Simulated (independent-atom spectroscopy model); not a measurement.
Calculated for a thin film: kinematic factor at the mean atomic weight, Rutherford cross section in the laboratory frame with L'Ecuyer screening, area = atoms × cross section. Energy loss, isotope splitting and nuclear resonances are left out, resolution is ideal, and atoms about as light as the ion give no peak. Conditions: 2 MeV ⁷Li ions, scattering angle 170°.

Question: Every element of the compound shows at least one peak. Which elements are present, and in what ratio?

```tsv
energy (keV)	relative intensity
92	0.34
1242	100.0
1304	17.3
```

In this model the signal per atom, relative to the largest, is 0.00971 for the peak at 92, 0.867 for the peak at 1242, 1.00 for the peak at 1304.

Answer: Zn₃Ni₂₀B₆. Assignments: 92 B, 1242 Ni, 1304 Zn. Intensity over signal per atom gives B 0.34/0.00971 ≈ 35, Ni 100.0/0.867 ≈ 120, Zn 17.3/1.00 ≈ 17, in the ratio 6 : 20 : 3.
